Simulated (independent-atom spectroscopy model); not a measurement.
Calculated for a thin film: kinematic factor at the mean atomic weight, Rutherford cross section in the laboratory frame with L'Ecuyer screening, area = atoms × cross section. Energy loss, isotope splitting and nuclear resonances are left out, resolution is ideal, and atoms about as light as the ion give no peak. Conditions: 3 MeV ⁷Li ions, scattering angle 170°.

Q: Which composition gives this spectrum?

```csv
energy (keV),relative intensity
2106,49.8
2182,15.6
2540,100.0
```

In this model the signal per atom, relative to the largest, is 0.249 for the peak at 2106, 0.312 for the peak at 2182, 1.00 for the peak at 2540.

A. Sr₂ErSe₃
B. Sr₂Er₄Se₃
C. SrEr₂Se₄
D. Sr₂Er₃Se₆

A: C. Assignments: 2106 Se, 2182 Sr, 2540 Er. Intensity over signal per atom gives Se 49.8/0.249 ≈ 200, Sr 15.6/0.312 ≈ 50, Er 100.0/1.00 ≈ 100, in the ratio 4 : 1 : 2.
